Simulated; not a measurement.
SiO$_{2}$:
```cif
data_O24Si12
_chemical_formula_sum 'Si12 O24'
_space_group_name_H-M_alt 'P43212'
_space_group_IT_number 96
_space_group_name_Hall 'P 4nw 2abw'
_cell_length_a 7.50981
_cell_length_b 7.50981
_cell_length_c 9.18655
_cell_angle_alpha 90.000
_cell_angle_beta 90.000
_cell_angle_gamma 90.000
loop_
_atom_site_label
_atom_site_type_symbol
_atom_site_symmetry_multiplicity
_atom_site_Wyckoff_symbol
_atom_site_fract_x
_atom_site_fract_y
_atom_site_fract_z
_atom_site_occupancy
Si1 Si 4 a 0.42676 0.42676 0.00000 1
Si2 Si 8 b 0.33747 0.12736 0.22131 1
O1 O 8 b 0.46910 0.11393 0.35931 1
O2 O 8 b 0.13573 0.10853 0.28024 1
O3 O 8 b 0.36001 0.31988 0.14328 1
```

Relaxed at zero pressure with PBEsol in a plane-wave PAW code.

The volume is lowered by 9 % and shape and atoms relax at that volume. What pressure results, and how do the axes share the change?

1.8 GPa; a 0.2 %, b 0.2 %, c -9.4 %; the energy rises by 6 meV/atom.

The gap sampled on the k-mesh is 5.63 eV before. And after?

5.65 eV.

Give the new structure.


Space group P4₃2₁2 (No. 96); a = b = 7.527 Å, c = 8.321 Å, α = β = γ = 90.00°

```tsv
atom	site	symmetry	x	y	z
Si	4a	..2	0.4092	0.4092	0.0000
Si	8b	1	0.3189	0.1154	0.2653
O	8b	1	0.4291	0.1302	0.4308
O	8b	1	0.1108	0.1199	0.3098
O	8b	1	0.3668	0.2810	0.1500
```

The phase is kept; no other phase was compared at this pressure.

Space group P4_32_12. The workflow started from a Materials Project entry (that database holds measured and hypothetical structures alike); the Crystallography Open Database files this formula in space group No. 96, but the cells were not matched. It is not the phase usual at ambient conditions (quartz, space group No. 152 or 154). The PBEsol relaxation kept the symmetry of its start; its stability against distortions is not shown here.

Potentials: the earlier of the program's two PAW sets. The files were generated under PBE; for other functionals the program regenerates the frozen cores, and for LDA and PBEsol the local potential too.
